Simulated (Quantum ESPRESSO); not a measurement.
Al$_{4}$NO$_{4}$F (made-up cell), SiPO$_{3}$F$_{3}$ (made-up cell, one site empty) (calculated)

Calculation on a made-up crystal cell, not a measurement, run twice, once with a planted mistake found by running each candidate: periodic Kohn-Sham density functional theory in plane waves with PseudoDojo standard norm-conserving scalar-relativistic pseudopotentials, each functional with its own files (v0.5 for PBE, v0.4.1 for LDA and PBEsol), no spin polarisation, no spin-orbit coupling, atoms not relaxed, stress positive in tension, energies less a fixed whole-eV offset for each atom's element; levels are Kohn-Sham levels at fractions of this cell's reciprocal vectors, counted from the reference band (half the neutral cell's valence electrons, rounded up) at Gamma; error bars cover cutoff and k-mesh only, not smearing or the files; each bar is the largest change over components, and at least 0.002 eV, 0.002 eV per angstrom or 0.02 GPa; a charged cell sits in a uniform background, with energy and stress on this program's zero of potential; no dispersion term; energies are for the whole cell, and the offsets were chosen from early runs and are not element reference energies; a distance is the largest change of any value in units of its error bar (the energy's for the smearing term), a scale change is of lengths, and a coarse mesh keeps the half-step shift. Program: Quantum ESPRESSO 7.5.

Common to all runs: intended functional pbe; intended cutoff 1143 eV; intended fermi dirac smearing 0.025 eV; intended scf tolerance 1e-07 eV; intended electrons removed 0; healthy scf iterations 13; healthy smearing term minus ts 0 eV; healthy reference band 24; faulty reference band 24; candidate k points along each vector 2; candidate electrons removed 1; structure shown as intended, without the mistake.

(1) Al$_{4}$NO$_{4}$F (made-up cell)

Intended structure:
```
Al4NO4F
1.0
      2.4767     1.4818     4.5238
     -2.4432     1.4722     4.5083
      0.0085    -2.8338     4.4779
Al O N O F O
4 1 1 1 1 2
Direct
  0.36171 0.35249 0.33705
  0.16286 0.12888 0.14590
  0.63298 0.68935 0.61300
  0.86185 0.81146 0.88257
  0.58027 0.91734 0.24520
  0.28197 0.55015 0.90326
  0.94368 0.28075 0.50719
  0.44867 0.06374 0.76649
  0.74629 0.45364 0.04810
  0.04609 0.72708 0.47632
```

```
lattice type                        : corundum
healthy free energy less offsets    : 6.594 eV
healthy pressure                    : -4.75 GPa
healthy stress xx                   : 1.7 GPa
healthy stress yy                   : 5.63 GPa
healthy stress zz                   : 6.92 GPa
healthy stress yz                   : 10.73 GPa
healthy stress xz                   : -1.45 GPa
healthy stress xy                   : 2.21 GPa
faulty free energy less offsets     : 6.612 eV
faulty scf iterations               : 13
faulty smearing term minus ts       : 0 eV
faulty pressure                     : -4.72 GPa
faulty stress xx                    : 1.62 GPa
faulty stress yy                    : 5.41 GPa
faulty stress zz                    : 7.14 GPa
faulty stress yz                    : 10.68 GPa
faulty stress xz                    : -1.46 GPa
faulty stress xy                    : 2.24 GPa
candidate cutoff                    : 574 eV
candidate smearing                  : 0.55 eV
candidate functional                : lda
candidate scf tolerance             : 0.03 eV
candidate scale change              : -0.5 percent
candidate first exchanged site      : 5
candidate second exchanged site     : 8
intended k mesh                     : 5 x 5 x 5, shifted by half a step
fault kind                          : coarse kmesh
other mistakes compared             : 7
distance from healthy               : 21.37 error bars
distance from nearest other mistake : 139.4 error bars
healthy error bar energy            : 0.002649 eV
healthy error bar stress            : 0.02 GPa
healthy error bar force             : 0.002 eV/Å
healthy error bar next band up      : 0.002 eV
```

Atoms:
| atoms element | atom site | atom energy offset (eV) |
| --- | --- | --- |
| Al | 1 | -64 |
| Al | 2 | -64 |
| Al | 3 | -64 |
| Al | 4 | -64 |
| O | 5 | -452 |
| N | 6 | -283 |
| O | 7 | -452 |
| F | 8 | -677 |
| O | 9 | -452 |
| O | 10 | -452 |

Healthy forces:
| site | x (eV/Å) | y (eV/Å) | z (eV/Å) |
| --- | --- | --- | --- |
| 1 | -2.9 | 2.787 | -2.438 |
| 2 | -2.958 | -1.921 | 2.795 |
| 3 | 4.851 | -3.287 | -1.65 |
| 4 | 2.459 | 1.887 | 1.622 |
| 5 | -2.63 | 1.239 | -0.172 |
| 6 | -0.318 | -1.358 | 1.262 |
| 7 | 1.849 | -1.29 | 0.546 |
| 8 | 0.296 | 1.175 | -1.633 |
| 9 | 0.611 | -1.029 | -0.135 |
| 10 | -1.259 | 1.798 | -0.198 |

Healthy levels:
| level k point | next band up (eV) |
| --- | --- |
| Gamma | 1.511 |
| (1/2,1/2,1/2) | 3.545 |
| (0.15,0,0) | 1.995 |
| (0,0.15,0) | 2.032 |
| (0,0,0.15) | 2.049 |

Faulty forces:
| site | x (eV/Å) | y (eV/Å) | z (eV/Å) |
| --- | --- | --- | --- |
| 1 | -2.899 | 2.78 | -2.443 |
| 2 | -2.955 | -1.922 | 2.798 |
| 3 | 4.855 | -3.277 | -1.654 |
| 4 | 2.45 | 1.881 | 1.622 |
| 5 | -2.624 | 1.251 | -0.181 |
| 6 | -0.328 | -1.361 | 1.264 |
| 7 | 1.892 | -1.292 | 0.551 |
| 8 | 0.286 | 1.169 | -1.613 |
| 9 | 0.602 | -1.011 | -0.143 |
| 10 | -1.28 | 1.782 | -0.202 |

Faulty levels:
| level k point | next band up (eV) |
| --- | --- |
| Gamma | 1.516 |
| (1/2,1/2,1/2) | 3.55 |
| (0.15,0,0) | 2 |
| (0,0.15,0) | 2.037 |
| (0,0,0.15) | 2.054 |

Candidate mistake: coarse kmesh, low cutoff, wide smearing, wrong functional, loose scf, wrong charge, cell scaled, atoms exchanged

(2) Al$_{4}$NO$_{4}$F (made-up cell)

Structure as in entry 1.

```
lattice type                        : corundum
healthy free energy less offsets    : 6.594 eV
healthy pressure                    : -4.75 GPa
healthy stress xx                   : 1.7 GPa
healthy stress yy                   : 5.63 GPa
healthy stress zz                   : 6.92 GPa
healthy stress yz                   : 10.73 GPa
healthy stress xz                   : -1.45 GPa
healthy stress xy                   : 2.21 GPa
faulty free energy less offsets     : 18.317 eV
faulty scf iterations               : 12
faulty smearing term minus ts       : 0 eV
faulty pressure                     : -73.99 GPa
faulty stress xx                    : 70.99 GPa
faulty stress yy                    : 74.66 GPa
faulty stress zz                    : 76.3 GPa
faulty stress yz                    : 11.07 GPa
faulty stress xz                    : -1.46 GPa
faulty stress xy                    : 1.86 GPa
candidate cutoff                    : 574 eV
candidate smearing                  : 0.55 eV
candidate functional                : lda
candidate scf tolerance             : 0.03 eV
candidate scale change              : -0.5 percent
candidate first exchanged site      : 5
candidate second exchanged site     : 8
intended k mesh                     : 5 x 5 x 5, shifted by half a step
fault kind                          : low cutoff
other mistakes compared             : 7
distance from healthy               : 4426 error bars
distance from nearest other mistake : 4279 error bars
healthy error bar energy            : 0.002649 eV
healthy error bar stress            : 0.02 GPa
healthy error bar force             : 0.002 eV/Å
healthy error bar next band up      : 0.002 eV
```

Atoms:
| atoms element | atom site | atom energy offset (eV) |
| --- | --- | --- |
| Al | 1 | -64 |
| Al | 2 | -64 |
| Al | 3 | -64 |
| Al | 4 | -64 |
| O | 5 | -452 |
| N | 6 | -283 |
| O | 7 | -452 |
| F | 8 | -677 |
| O | 9 | -452 |
| O | 10 | -452 |

Healthy forces:
| site | x (eV/Å) | y (eV/Å) | z (eV/Å) |
| --- | --- | --- | --- |
| 1 | -2.9 | 2.787 | -2.438 |
| 2 | -2.958 | -1.921 | 2.795 |
| 3 | 4.851 | -3.287 | -1.65 |
| 4 | 2.459 | 1.887 | 1.622 |
| 5 | -2.63 | 1.239 | -0.172 |
| 6 | -0.318 | -1.358 | 1.262 |
| 7 | 1.849 | -1.29 | 0.546 |
| 8 | 0.296 | 1.175 | -1.633 |
| 9 | 0.611 | -1.029 | -0.135 |
| 10 | -1.259 | 1.798 | -0.198 |

Healthy levels:
| level k point | next band up (eV) |
| --- | --- |
| Gamma | 1.511 |
| (1/2,1/2,1/2) | 3.545 |
| (0.15,0,0) | 1.995 |
| (0,0.15,0) | 2.032 |
| (0,0,0.15) | 2.049 |

Faulty forces:
| site | x (eV/Å) | y (eV/Å) | z (eV/Å) |
| --- | --- | --- | --- |
| 1 | -2.895 | 2.786 | -2.449 |
| 2 | -2.979 | -1.943 | 2.816 |
| 3 | 4.858 | -3.334 | -1.609 |
| 4 | 2.476 | 1.913 | 1.619 |
| 5 | -2.64 | 1.248 | -0.119 |
| 6 | -0.38 | -1.332 | 1.296 |
| 7 | 1.83 | -1.34 | 0.68 |
| 8 | 0.228 | 1.18 | -1.75 |
| 9 | 0.652 | -0.955 | -0.283 |
| 10 | -1.152 | 1.776 | -0.199 |

Faulty levels:
| level k point | next band up (eV) |
| --- | --- |
| Gamma | 1.372 |
| (1/2,1/2,1/2) | 3.506 |
| (0.15,0,0) | 1.89 |
| (0,0.15,0) | 1.926 |
| (0,0,0.15) | 1.949 |

Candidate mistake: coarse kmesh, low cutoff, wide smearing, wrong functional, loose scf, wrong charge, cell scaled, atoms exchanged

(3) Al$_{4}$NO$_{4}$F (made-up cell)

Structure as in entry 1.

```
lattice type                        : corundum
healthy free energy less offsets    : 6.594 eV
healthy pressure                    : -4.75 GPa
healthy stress xx                   : 1.7 GPa
healthy stress yy                   : 5.63 GPa
healthy stress zz                   : 6.92 GPa
healthy stress yz                   : 10.73 GPa
healthy stress xz                   : -1.45 GPa
healthy stress xy                   : 2.21 GPa
faulty free energy less offsets     : -1.353 eV
faulty scf iterations               : 13
faulty smearing term minus ts       : -0.012 eV
faulty pressure                     : -25.42 GPa
faulty stress xx                    : 23.41 GPa
faulty stress yy                    : 26.91 GPa
faulty stress zz                    : 25.93 GPa
faulty stress yz                    : 8.55 GPa
faulty stress xz                    : -1.78 GPa
faulty stress xy                    : 4.79 GPa
candidate cutoff                    : 574 eV
candidate smearing                  : 0.55 eV
candidate functional                : lda
candidate scf tolerance             : 0.03 eV
candidate scale change              : -0.5 percent
candidate first exchanged site      : 5
candidate second exchanged site     : 8
intended k mesh                     : 5 x 5 x 5, shifted by half a step
fault kind                          : wrong charge
other mistakes compared             : 7
distance from healthy               : 3000 error bars
distance from nearest other mistake : 2640 error bars
healthy error bar energy            : 0.002649 eV
healthy error bar stress            : 0.02 GPa
healthy error bar force             : 0.002 eV/Å
healthy error bar next band up      : 0.002 eV
```

Atoms:
| atoms element | atom site | atom energy offset (eV) |
| --- | --- | --- |
| Al | 1 | -64 |
| Al | 2 | -64 |
| Al | 3 | -64 |
| Al | 4 | -64 |
| O | 5 | -452 |
| N | 6 | -283 |
| O | 7 | -452 |
| F | 8 | -677 |
| O | 9 | -452 |
| O | 10 | -452 |

Healthy forces:
| site | x (eV/Å) | y (eV/Å) | z (eV/Å) |
| --- | --- | --- | --- |
| 1 | -2.9 | 2.787 | -2.438 |
| 2 | -2.958 | -1.921 | 2.795 |
| 3 | 4.851 | -3.287 | -1.65 |
| 4 | 2.459 | 1.887 | 1.622 |
| 5 | -2.63 | 1.239 | -0.172 |
| 6 | -0.318 | -1.358 | 1.262 |
| 7 | 1.849 | -1.29 | 0.546 |
| 8 | 0.296 | 1.175 | -1.633 |
| 9 | 0.611 | -1.029 | -0.135 |
| 10 | -1.259 | 1.798 | -0.198 |

Healthy levels:
| level k point | next band up (eV) |
| --- | --- |
| Gamma | 1.511 |
| (1/2,1/2,1/2) | 3.545 |
| (0.15,0,0) | 1.995 |
| (0,0.15,0) | 2.032 |
| (0,0,0.15) | 2.049 |

Faulty forces:
| site | x (eV/Å) | y (eV/Å) | z (eV/Å) |
| --- | --- | --- | --- |
| 1 | -1.732 | 1.678 | -0.898 |
| 2 | -2.409 | -2.38 | 1.68 |
| 3 | 4.958 | -2.296 | -0.204 |
| 4 | 1.235 | 1.468 | 0.495 |
| 5 | -2.832 | 1.121 | -0.113 |
| 6 | -0.474 | -1.082 | 0.174 |
| 7 | 1.343 | -0.587 | 0.788 |
| 8 | 0.081 | 1.081 | -1.48 |
| 9 | 0.371 | -0.965 | -0.333 |
| 10 | -0.541 | 1.962 | -0.109 |

Faulty levels:
| level k point | next band up (eV) |
| --- | --- |
| Gamma | 2.962 |
| (1/2,1/2,1/2) | 4.937 |
| (0.15,0,0) | 3.424 |
| (0,0.15,0) | 3.457 |
| (0,0,0.15) | 3.452 |

Candidate mistake: coarse kmesh, low cutoff, wide smearing, wrong functional, loose scf, wrong charge, cell scaled, atoms exchanged

(4) Al$_{4}$NO$_{4}$F (made-up cell)

Structure as in entry 1.

```
lattice type                        : corundum
healthy free energy less offsets    : 6.594 eV
healthy pressure                    : -4.75 GPa
healthy stress xx                   : 1.7 GPa
healthy stress yy                   : 5.63 GPa
healthy stress zz                   : 6.92 GPa
healthy stress yz                   : 10.73 GPa
healthy stress xz                   : -1.45 GPa
healthy stress xy                   : 2.21 GPa
faulty free energy less offsets     : 6.564 eV
faulty scf iterations               : 13
faulty smearing term minus ts       : 0 eV
faulty pressure                     : -1.99 GPa
faulty stress xx                    : -1.03 GPa
faulty stress yy                    : 2.64 GPa
faulty stress zz                    : 4.35 GPa
faulty stress yz                    : 11.11 GPa
faulty stress xz                    : -1.59 GPa
faulty stress xy                    : 2.03 GPa
candidate cutoff                    : 574 eV
candidate smearing                  : 0.55 eV
candidate functional                : lda
candidate scf tolerance             : 0.03 eV
candidate scale change              : -0.5 percent
candidate first exchanged site      : 5
candidate second exchanged site     : 8
intended k mesh                     : 5 x 5 x 5, shifted by half a step
fault kind                          : cell scaled
other mistakes compared             : 7
distance from healthy               : 149.1 error bars
distance from nearest other mistake : 84.71 error bars
healthy error bar energy            : 0.002649 eV
healthy error bar stress            : 0.02 GPa
healthy error bar force             : 0.002 eV/Å
healthy error bar next band up      : 0.002 eV
```

Atoms:
| atoms element | atom site | atom energy offset (eV) |
| --- | --- | --- |
| Al | 1 | -64 |
| Al | 2 | -64 |
| Al | 3 | -64 |
| Al | 4 | -64 |
| O | 5 | -452 |
| N | 6 | -283 |
| O | 7 | -452 |
| F | 8 | -677 |
| O | 9 | -452 |
| O | 10 | -452 |

Healthy forces:
| site | x (eV/Å) | y (eV/Å) | z (eV/Å) |
| --- | --- | --- | --- |
| 1 | -2.9 | 2.787 | -2.438 |
| 2 | -2.958 | -1.921 | 2.795 |
| 3 | 4.851 | -3.287 | -1.65 |
| 4 | 2.459 | 1.887 | 1.622 |
| 5 | -2.63 | 1.239 | -0.172 |
| 6 | -0.318 | -1.358 | 1.262 |
| 7 | 1.849 | -1.29 | 0.546 |
| 8 | 0.296 | 1.175 | -1.633 |
| 9 | 0.611 | -1.029 | -0.135 |
| 10 | -1.259 | 1.798 | -0.198 |

Healthy levels:
| level k point | next band up (eV) |
| --- | --- |
| Gamma | 1.511 |
| (1/2,1/2,1/2) | 3.545 |
| (0.15,0,0) | 1.995 |
| (0,0.15,0) | 2.032 |
| (0,0,0.15) | 2.049 |

Faulty forces:
| site | x (eV/Å) | y (eV/Å) | z (eV/Å) |
| --- | --- | --- | --- |
| 1 | -2.907 | 2.787 | -2.463 |
| 2 | -2.997 | -1.973 | 2.806 |
| 3 | 4.963 | -3.405 | -1.574 |
| 4 | 2.434 | 1.999 | 1.649 |
| 5 | -2.747 | 1.31 | -0.198 |
| 6 | -0.299 | -1.387 | 1.275 |
| 7 | 1.867 | -1.381 | 0.555 |
| 8 | 0.31 | 1.256 | -1.693 |
| 9 | 0.65 | -1.068 | -0.165 |
| 10 | -1.274 | 1.863 | -0.192 |

Faulty levels:
| level k point | next band up (eV) |
| --- | --- |
| Gamma | 1.626 |
| (1/2,1/2,1/2) | 3.643 |
| (0.15,0,0) | 2.105 |
| (0,0.15,0) | 2.142 |
| (0,0,0.15) | 2.157 |

Candidate mistake: coarse kmesh, low cutoff, wide smearing, wrong functional, loose scf, wrong charge, cell scaled, atoms exchanged

(5) SiPO$_{3}$F$_{3}$ (made-up cell, one site empty)

Intended structure:
```
SiPO3F3
1.0
      5.0185     0.0008    -0.0255
     -2.5085     4.3150     0.0218
     -0.0283     0.0116     5.6464
P Si F O F O F
1 1 1 2 1 1 1
Direct
  -0.01495 0.45181 0.33228
  0.53368 0.54709 0.00804
  0.41326 0.27184 0.78177
  0.74034 0.14042 0.45766
  0.86047 0.58822 0.11693
  0.26186 0.41425 0.21634
  0.14827 0.72146 0.54163
  0.58171 0.84727 0.87733
```

```
lattice type                        : quartz
empty site                          : 1
healthy free energy less offsets    : 23.244 eV
healthy pressure                    : -8.14 GPa
healthy stress xx                   : -4.22 GPa
healthy stress yy                   : 12.81 GPa
healthy stress zz                   : 15.82 GPa
healthy stress yz                   : 5.68 GPa
healthy stress xz                   : 5.28 GPa
healthy stress xy                   : 0.21 GPa
faulty free energy less offsets     : 23.25 eV
faulty scf iterations               : 13
faulty smearing term minus ts       : 0 eV
faulty pressure                     : -8.16 GPa
faulty stress xx                    : -4.19 GPa
faulty stress yy                    : 12.78 GPa
faulty stress zz                    : 15.88 GPa
faulty stress yz                    : 5.63 GPa
faulty stress xz                    : 5.28 GPa
faulty stress xy                    : 0.2 GPa
candidate cutoff                    : 620 eV
candidate smearing                  : 0.58 eV
candidate functional                : pbesol
candidate scf tolerance             : 0.1 eV
candidate scale change              : 1.63 percent
candidate first exchanged site      : 2
candidate second exchanged site     : 3
intended k mesh                     : 5 x 5 x 4, shifted by half a step
fault kind                          : coarse kmesh
other mistakes compared             : 7
distance from healthy               : 21.63 error bars
distance from nearest other mistake : 167.8 error bars
healthy error bar energy            : 0.002459 eV
healthy error bar stress            : 0.02001 GPa
healthy error bar force             : 0.002 eV/Å
healthy error bar next band up      : 0.002 eV
```

Atoms:
| atoms element | atom site | atom energy offset (eV) |
| --- | --- | --- |
| P | 2 | -189 |
| Si | 3 | -115 |
| F | 4 | -677 |
| O | 5 | -452 |
| O | 6 | -452 |
| F | 7 | -677 |
| O | 8 | -452 |
| F | 9 | -677 |

Healthy forces:
| site | x (eV/Å) | y (eV/Å) | z (eV/Å) |
| --- | --- | --- | --- |
| 2 | -6.722 | 1.699 | 11.564 |
| 3 | 3.395 | -1.599 | -5.23 |
| 4 | -0.783 | 2.636 | 3.71 |
| 5 | 1.796 | 2.742 | -4.232 |
| 6 | -0.449 | -0.615 | -0.214 |
| 7 | 2.794 | -0.646 | -1.68 |
| 8 | -0.113 | -3.718 | -5.31 |
| 9 | 0.083 | -0.498 | 1.392 |

Healthy levels:
| level k point | next band up (eV) |
| --- | --- |
| Gamma | 0.984 |
| (1/2,1/2,1/2) | 2.694 |
| (0.15,0,0) | 1.248 |
| (0,0.15,0) | 1.153 |
| (0,0,0.15) | 1.126 |

Faulty forces:
| site | x (eV/Å) | y (eV/Å) | z (eV/Å) |
| --- | --- | --- | --- |
| 2 | -6.737 | 1.694 | 11.607 |
| 3 | 3.394 | -1.62 | -5.237 |
| 4 | -0.784 | 2.639 | 3.712 |
| 5 | 1.813 | 2.756 | -4.239 |
| 6 | -0.467 | -0.608 | -0.221 |
| 7 | 2.821 | -0.642 | -1.701 |
| 8 | -0.12 | -3.719 | -5.325 |
| 9 | 0.08 | -0.501 | 1.404 |

Faulty levels:
| level k point | next band up (eV) |
| --- | --- |
| Gamma | 0.971 |
| (1/2,1/2,1/2) | 2.679 |
| (0.15,0,0) | 1.234 |
| (0,0.15,0) | 1.14 |
| (0,0,0.15) | 1.113 |

Candidate mistake: coarse kmesh, low cutoff, wide smearing, wrong functional, loose scf, wrong charge, cell scaled, atoms exchanged

(6) SiPO$_{3}$F$_{3}$ (made-up cell, one site empty)

Structure as in entry 5.

```
lattice type                        : quartz
empty site                          : 1
healthy free energy less offsets    : 23.244 eV
healthy pressure                    : -8.14 GPa
healthy stress xx                   : -4.22 GPa
healthy stress yy                   : 12.81 GPa
healthy stress zz                   : 15.82 GPa
healthy stress yz                   : 5.68 GPa
healthy stress xz                   : 5.28 GPa
healthy stress xy                   : 0.21 GPa
faulty free energy less offsets     : 33.046 eV
faulty scf iterations               : 13
faulty smearing term minus ts       : 0 eV
faulty pressure                     : -62.3 GPa
faulty stress xx                    : 50.2 GPa
faulty stress yy                    : 67.43 GPa
faulty stress zz                    : 69.27 GPa
faulty stress yz                    : 5.86 GPa
faulty stress xz                    : 5.86 GPa
faulty stress xy                    : 0.3 GPa
candidate cutoff                    : 620 eV
candidate smearing                  : 0.58 eV
candidate functional                : pbesol
candidate scf tolerance             : 0.1 eV
candidate scale change              : 1.63 percent
candidate first exchanged site      : 2
candidate second exchanged site     : 3
intended k mesh                     : 5 x 5 x 4, shifted by half a step
fault kind                          : low cutoff
other mistakes compared             : 7
distance from healthy               : 3986 error bars
distance from nearest other mistake : 2611 error bars
healthy error bar energy            : 0.002459 eV
healthy error bar stress            : 0.02001 GPa
healthy error bar force             : 0.002 eV/Å
healthy error bar next band up      : 0.002 eV
```

Atoms:
| atoms element | atom site | atom energy offset (eV) |
| --- | --- | --- |
| P | 2 | -189 |
| Si | 3 | -115 |
| F | 4 | -677 |
| O | 5 | -452 |
| O | 6 | -452 |
| F | 7 | -677 |
| O | 8 | -452 |
| F | 9 | -677 |

Healthy forces:
| site | x (eV/Å) | y (eV/Å) | z (eV/Å) |
| --- | --- | --- | --- |
| 2 | -6.722 | 1.699 | 11.564 |
| 3 | 3.395 | -1.599 | -5.23 |
| 4 | -0.783 | 2.636 | 3.71 |
| 5 | 1.796 | 2.742 | -4.232 |
| 6 | -0.449 | -0.615 | -0.214 |
| 7 | 2.794 | -0.646 | -1.68 |
| 8 | -0.113 | -3.718 | -5.31 |
| 9 | 0.083 | -0.498 | 1.392 |

Healthy levels:
| level k point | next band up (eV) |
| --- | --- |
| Gamma | 0.984 |
| (1/2,1/2,1/2) | 2.694 |
| (0.15,0,0) | 1.248 |
| (0,0.15,0) | 1.153 |
| (0,0,0.15) | 1.126 |

Faulty forces:
| site | x (eV/Å) | y (eV/Å) | z (eV/Å) |
| --- | --- | --- | --- |
| 2 | -6.74 | 1.692 | 11.529 |
| 3 | 3.354 | -1.629 | -5.243 |
| 4 | -0.793 | 2.533 | 3.698 |
| 5 | 1.722 | 2.61 | -4.13 |
| 6 | -0.387 | -0.593 | -0.35 |
| 7 | 2.935 | -0.731 | -1.695 |
| 8 | -0.147 | -3.536 | -5.161 |
| 9 | 0.055 | -0.345 | 1.353 |

Faulty levels:
| level k point | next band up (eV) |
| --- | --- |
| Gamma | 0.907 |
| (1/2,1/2,1/2) | 2.692 |
| (0.15,0,0) | 1.184 |
| (0,0.15,0) | 1.086 |
| (0,0,0.15) | 1.054 |

Candidate mistake: coarse kmesh, low cutoff, wide smearing, wrong functional, loose scf, wrong charge, cell scaled, atoms exchanged
